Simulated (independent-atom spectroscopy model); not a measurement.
# Electron backscattering and penetration of NaCrH₈N₂F₆

Material: NaCrH₈N₂F₆, density 2.321 g/cm³ (from a DFT-relaxed cell). Monte Carlo simulation with 6000 electron tracks, free-atom Dirac elastic cross sections and the Joy-Luo stopping power; no straggling, secondaries or channelling.

Input settings:

```yaml
task: "sem"
elements: ["Na", "Cr", "H", "N", "F"]
counts: [1, 1, 8, 2, 6]
density: 2.321   # g/cm^3
beam_energy: [5, 20, 25]   # keV
tilt: 70   # deg
```

Beam tilt 70° from the normal.

```
beam (keV)  backscatter coefficient  mean exit energy / beam energy  depth holding 99 % of tracks (nm)  median deposition depth (nm)  radius holding 90 % of exits (nm)
         5                     0.43                            0.72                                290                            66                                230
        20                     0.45                            0.74                               3100                           780                               2400
        25                     0.44                            0.74                               4600                          1100                               3600
```

Run: 0.67 s of CPU time on 1 thread of Intel(R) Xeon(R) Processor @ 2.60GHz (shared host), peak memory 0.87 GiB.
